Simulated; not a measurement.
## In2GeO3: balancing the decomposition

Theory: DFT PBE, scalar-relativistic, plane waves, PAW. Settings: cutoff 420 eV, Γ-centred meshes spaced at most about 0.3 Å⁻¹, and about 0.25 Å⁻¹ or finer for metals (2π included), Gaussian smearing. No spin polarisation.

Energies over the elements count from the elements' standard structures at the same level (O₂ as a molecule), with no fitted energy shifts.

All energies are static (0 K, no zero-point motion).

A trial structure of In2GeO3 (reached from: Ti2CuSb3 type (P-4m2); relaxed: space group P-4m2 (No. 115), a = 3.215 Å, c = 8.041 Å) has a formation energy of -0.795 eV/atom. At its composition the lowest mixture among the elements and 5 reference phases computed alike (others may be missing) consists of these:

| phase | source | ΔE_f (eV/atom) |
| --- | --- | --- |
| Ge (solid) | element | -0.003 |
| In2O3 (Ia-3) | Materials Project | -1.556 |

The lowest database cell of Ge (-0.003) lies slightly below the reference, hence the non-zero entry.

**Question.** Write the balanced decomposition and find its energy per atom, per formula unit and per mole of formula units.

**Answer.** Balancing In, Ge and O gives In2GeO3 → Ge + In2O3. The left side holds 6 atoms, and the products take 1/6 (Ge) and 5/6 (In2O3) of them. The mixture therefore lies at 1/6 × (-0.003) + 5/6 × (-1.556) = -1.297 eV/atom. The reaction energy is -1.297 − (-0.795) = -0.502 eV/atom. Times 6 atoms that is -3.012 eV per In2GeO3, and times 96.485 it is -291 kJ per mole of In2GeO3. Decomposition is downhill, so the trial structure is unstable against this mixture.
